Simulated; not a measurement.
## Na3MoO3F3: vacancy hop by nudged elastic band

Input:

```yaml
crystal:
  lattice:
    - [0.0, -3.20560261, 4.61167037]
    - [5.41723224, -3.42887413, -9.22333908]
    - [5.82278687, -3.0e-07, -2.1e-07]
  atoms:
    - { symbol: Na, position: [0.22998787, 0.22900126, 0.31994196] }
    - { symbol: F, position: [0.82668319, 0.48081585, 0.68887777] }
    - { symbol: F, position: [0.34608593, 0.08484693, 0.69014428] }
    - { symbol: F, position: [0.12812343, 0.23952005, 0.69166159] }
    - { symbol: O, position: [0.24904639, 0.07670672, 0.14758235] }
    - { symbol: O, position: [0.68710464, 0.47162254, 0.15045317] }
    - { symbol: O, position: [0.89508205, 0.29410104, 0.15605757] }
    - { symbol: Mo, position: [-0.00024544, -0.00158444, 0.00093143] }
    - { symbol: Na, position: [0.73474919, 0.23781631, 0.78732458] }
    - { symbol: Na, position: [0.51474016, 0.01120208, 0.46263708] }
    - { symbol: Na, position: [0.23083587, 0.72814387, 0.31832024] }
    - { symbol: F, position: [0.35858296, 0.5910675, 0.68750958] }
    - { symbol: F, position: [0.13575679, 0.73910587, 0.69187991] }
    - { symbol: O, position: [0.25283417, 0.57713868, 0.15064455] }
    - { symbol: O, position: [0.69457121, 0.97500164, 0.15032117] }
    - { symbol: O, position: [0.8989676, 0.79696143, 0.15425071] }
    - { symbol: Mo, position: [0.00270888, 0.50380226, -0.00085464] }
    - { symbol: Na, position: [0.73571916, 0.73417705, 0.79375064] }
    - { symbol: Na, position: [0.5058879, 0.51374973, 0.46502582] }
kpoints:
  mp_grid: { grid: [3, 2, 3] }
magnetization:
  spin_polarized: false
scf:
  occupations: { method: fermi_dirac, width: 0.1 }
hamiltonian:
  pseudopotentials: { kind: paw }
  xc: pbe
basis:
  ecutwfc: 420
neb:
  images: 3
  relax_end_points: true
  climbing: true
  f_tol: 0.1
  max_iterations: 40
  order_check: false
  final_atoms:
    - { symbol: Na, position: [0.22998787, 0.22900126, 0.31994196] }
    - { symbol: F, position: [0.82668319, 0.48081585, 0.68887777] }
    - { symbol: F, position: [0.34608593, 0.08484693, 0.69014428] }
    - { symbol: F, position: [-0.18338768, -0.02332121, 0.69322036] }
    - { symbol: O, position: [0.24904639, 0.07670672, 0.14758235] }
    - { symbol: O, position: [0.68710464, 0.47162254, 0.15045317] }
    - { symbol: O, position: [0.89508205, 0.29410104, 0.15605757] }
    - { symbol: Mo, position: [-0.00024544, -0.00158444, 0.00093143] }
    - { symbol: Na, position: [0.73474919, 0.23781631, 0.78732458] }
    - { symbol: Na, position: [0.51474016, 0.01120208, 0.46263708] }
    - { symbol: Na, position: [0.23083587, 0.72814387, 0.31832024] }
    - { symbol: F, position: [0.35858296, 0.5910675, 0.68750958] }
    - { symbol: F, position: [0.13575679, 0.73910587, 0.69187991] }
    - { symbol: O, position: [0.25283417, 0.57713868, 0.15064455] }
    - { symbol: O, position: [0.69457121, 0.97500164, 0.15032117] }
    - { symbol: O, position: [0.8989676, 0.79696143, 0.15425071] }
    - { symbol: Mo, position: [0.00270888, 0.50380226, -0.00085464] }
    - { symbol: Na, position: [0.73571916, 0.73417705, 0.79375064] }
    - { symbol: Na, position: [0.5058879, 0.51374973, 0.46502582] }
```

The command:

```bash
dft run input.yaml --threads 4 --pin off --max-ram 8192MiB --backend cpu --events-out ev --progress --plain --runs-dir out
```

Origin of the cell: a database entry, scaled a little.

The cell is 1×2×1 cells of Na3MoO3F3 with one F taken out; atom 4 (F) hops into the empty site, 2.57 Å away before the end points are relaxed. All atoms were shaken by about 0.02 Å first.

Output (shortened):

```
Warning: neb: disabling space-group detection — the band's intermediate images generally break the endpoint symmetry, so no spatial operation reduces the k-mesh or symmetrises the density, ex […]
Pseudopotentials: kind: paw
Pseudopotential: Na, paw, valence charge 9, recommended cutoff 420 eV (normal), Na.paw
Pseudopotential: F, paw, valence charge 7, recommended cutoff 420 eV (normal), F.paw
Pseudopotential: O, paw, valence charge 6, recommended cutoff 420 eV (normal), O.paw
Pseudopotential: Mo, paw, valence charge 14, recommended cutoff 420 eV (normal), Mo.paw
Functional definition: PBE
  exchange = pbe_x(kappa = kappa, mu = beta*pi^2/3)
  correlation = pbe_c(beta = beta)
parallel-image band execution: 3 concurrent image workers
NEB image 0
Crystal: 19 atoms, lattice volume = 264.233 Å³
[… 12 lines left out …]
Initial density: superposition of atomic densities (neutral atoms: chi_scale 0, normalization atom), corrected by the library's trained network
Functional: x = pbe(κ = 0.804, μ = 0.219515), c = pbe(β = 0.066725)
SCF iter   1: F=—  HF=-26291.396850 eV  Δρ=8.55e-3  dr2=4.96e-1  defer=35
SCF iter   2: F=—  HF=-26291.325607 eV  Δρ=9.66e-3  dr2=5.73e-1  defer=71
SCF iter   3: F=—  HF=-26291.293143 eV  Δρ=4.21e-3  dr2=1.24e-1  defer=71
[… 9 lines left out …]
SCF iter  13: F=—  HF=-26291.272559 eV  Δρ=1.44e-5  dr2=6.29e-7  defer=71
SCF iter  14: F=—  HF=-26291.272559 eV  Δρ=5.97e-6  dr2=1.25e-7  defer=71
SCF iter  15: F=-26291.272559 eV  HF=-26291.272559 eV  Δρ=4.96e-6  dr2=8.89e-8
NEB iter   1: max|band force component| = 4.441e0 eV/Å  barrier→ = 1.1697 eV  barrier← = 1.1627 eV  Δτ_max = 0.1585 Å  (71 SCF iters)
NEB iter   2: max|band force component| = 1.747e0 eV/Å  barrier→ = 0.4707 eV  barrier← = 0.4637 eV  Δτ_max = 0.1224 Å  (31 SCF iters)
NEB iter   3: max|band force component| = 6.639e-1 eV/Å  barrier→ = 0.2647 eV  barrier← = 0.2577 eV  Δτ_max = 0.0891 Å  (29 SCF iters)
NEB iter   4: max|band force component| = 1.681e-1 eV/Å  barrier→ = 0.2052 eV  barrier← = 0.1982 eV  CI = image 2  Δτ_max = 0.0580 Å  (29 SCF iters)
NEB iter   5: max|band force component| = 1.007e-1 eV/Å  barrier→ = 0.1928 eV  barrier← = 0.1858 eV  CI = image 2  Δτ_max = 0.1964 Å  (28 SCF iters)
NEB iter   6: max|band force component| = 1.591e-1 eV/Å  barrier→ = 0.1943 eV  barrier← = 0.1873 eV  CI = image 2  Δτ_max = 0.0428 Å  (29 SCF iters)
NEB iter   7: max|band force component| = 1.159e-1 eV/Å  barrier→ = 0.1914 eV  barrier← = 0.1844 eV  CI = image 2  Δτ_max = 0.0200 Å  (26 SCF iters)
NEB iter   8: max|band force component| = 3.935e-2 eV/Å  barrier→ = 0.1902 eV  barrier← = 0.1832 eV  CI = image 2  Δτ_max = 0.0000 Å  (26 SCF iters)
--- NEB band (5 images, 8 band iterations, 269 SCF iterations, 121 more in tests of the images' electronic states and relaxations of end points) ---
  forward barrier  = 0.190234 eV
  backward barrier = 0.183212 eV
  lagrangian_above_aufbau_ev (what the smearing adds, to first order; not taken off the barriers): saddle image -0.168522 eV, end points -0.107687 and -0.108556 eV
  climbing image's point = of an order that was not read
  energies are F+E_penalty+E_count in eV, relative to image 0
  image     s (Å)  Δ vs image 0  max|band force component| (eV/Å)
      0    0.0000      0.000000                                 —
      1    0.5974      0.132445                          3.935e-2
  *   2    1.1948      0.190234                          1.806e-2
      3    2.0386      0.154139                          2.595e-2
      4    2.8827      0.007023                                 —
```

The converged band:

```tsv
image	path over all atoms (Å)	ΔF (eV)	F x	y	z (Å)
0	0.00	0.000	5.24	-1.16	-1.69
1	0.60	0.132	4.96	-0.72	-1.67
2	1.19	0.190	4.69	-0.24	-1.58
3	2.04	0.154	4.29	0.32	-1.19
4	2.88	0.007	3.88	0.62	-0.66
```

Highest image (2), forces in eV/Å:

```xyz
19
Lattice="0.000 -3.206 4.612 5.417 -3.429 -9.223 5.823 0.000 0.000" Properties=species:S:1:pos:R:3:forces:R:3 pbc="T T T" image=2
Na    2.946   -1.644   -1.089    0.000    0.011   -0.006
F     6.586   -4.234   -0.656    0.002   -0.003   -0.016
F     4.459   -1.447    0.657   -0.008   -0.007    0.011
F     4.692   -0.235   -1.581   -0.003    0.015    0.016
O     1.307   -1.176    0.414    0.011    0.007    0.014
O     3.481   -3.835   -1.106    0.001   -0.004    0.001
O     2.368   -3.930    1.483    0.013    0.003    0.004
Mo    0.071    0.047    0.029   -0.004   -0.013   -0.013
Na    5.955   -3.069    1.181   -0.001   -0.002   -0.016
Na    2.824   -1.709    2.180   -0.001   -0.001   -0.010
Na    5.789   -3.194   -5.621   -0.002    0.002   -0.003
F     7.141   -3.151   -3.709   -0.004   -0.010    0.004
F     8.087   -3.028   -6.225   -0.006    0.010    0.003
O     4.005   -2.822   -4.067    0.001    0.001   -0.005
O     6.401   -5.456   -5.633    0.010   -0.010    0.007
O     5.049   -5.624   -3.167   -0.001    0.002    0.007
Mo    2.686   -1.727   -4.561    0.003    0.001    0.012
Na    8.599   -4.762   -3.212   -0.005    0.002   -0.008
Na    5.428   -3.469   -2.359   -0.004   -0.002   -0.002
```

Barrier of this path: 0.19 eV forwards, 0.18 eV backwards, after 8 band iterations.

Caveats: no moments, though an odd count or open d shells may carry them; the k mesh is coarse if the cell is a metal; a small cell with a neutral vacancy and no spin, whose shape can make like sites unlike; the cell is held at a rescaled volume, and strain moves barriers; the hop was drawn among near neighbours and need not be the easiest path; few images and a loose tolerance, and neither the top nor the ends were tested for their order.

Time: 2.9 min on 4 threads of Intel(R) Xeon(R) 6975P-C (Granite Rapids) (shared host), peak memory 1.7 GiB, from the program's own first density.
